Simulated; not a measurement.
InSb (space group Cmcm)

```
CELL_PARAMETERS angstrom
      3.00464    -3.12269     0.00000
      3.00464     3.12269     0.00000
      0.00000     0.00000    17.30877
ATOMIC_POSITIONS crystal
  In 0.06164 0.93836 0.25000
  In 0.93836 0.06164 0.75000
  In 0.39303 0.60697 0.41308
  In 0.60697 0.39303 0.58692
  In 0.60697 0.39303 0.91308
  In 0.39303 0.60697 0.08692
  Sb 0.55919 0.44081 0.25000
  Sb 0.44081 0.55919 0.75000
  Sb 0.89335 0.10665 0.42376
  Sb 0.10665 0.89335 0.57624
  Sb 0.10665 0.89335 0.92376
  Sb 0.89335 0.10665 0.07624
```

This relaxed cell (volume V₀) is scaled evenly in all directions, its shape held. The atoms relax within the cell's symmetry.

These are PBEsol (plane waves to 420 eV, PAW, scalar-relativistic) values and carry that method's errors. k mesh 9×9×3 (Γ-centred), Fermi-Dirac smearing 0.05 eV. The energy includes the smearing's −TS. Compression counts positive. With the shape held, the modulus is that of even scaling; a crystal free to change shape is softer. InSb was relaxed with its symmetry unable to fall. Spin-orbit coupling is left out, though Sb is heavy. This structure of InSb comes from the Materials Project and wasn't matched to a measured cell, so whether it has been observed is unchecked; the measured ambient cells at hand have space group No. 216. ΔE is measured from the relaxed starting cell. The last digit holds for this mesh only.

```csv
V (Å³/atom),ΔE (meV/atom)
24.360,50.1
24.811,33.4
25.262,20.6
25.713,11.2
26.165,4.8
26.616,1.2
27.067,0.0
27.518,1.1
27.969,withheld
28.420,9.3
28.871,16.1
29.322,24.4
29.773,34.2
```

**Question.** Fit a third-order Birch-Murnaghan form (E₀, V₀, B₀, B₀′ free) to the given rows and predict ΔE at V = 27.969.

**Answer.** Least squares on the 12 given rows: ΔE = E₀ + (9V₀B₀/16)·y²·[2 + (B₀′ − 4)y], y = (V₀/V)^(2/3) − 1, with V₀ = 27.061 Å³/atom, B₀ = 48.49 GPa (160.2 GPa = 1 eV/Å³; the term in eV is multiplied by 1000), B₀′ = 4.82, E₀ = -0.03 meV/atom; root-mean-square residual 0.06 meV/atom. At 27.969 the fit gives 4.3 meV/atom; the calculation gives 4.3 meV/atom, the same to the digits shown. For the pressure the fit gives -1.5 GPa against the computed -1.5 GPa.

(Under strain, the slope of the energy per volume gives the stress and its curvature an elastic modulus.)
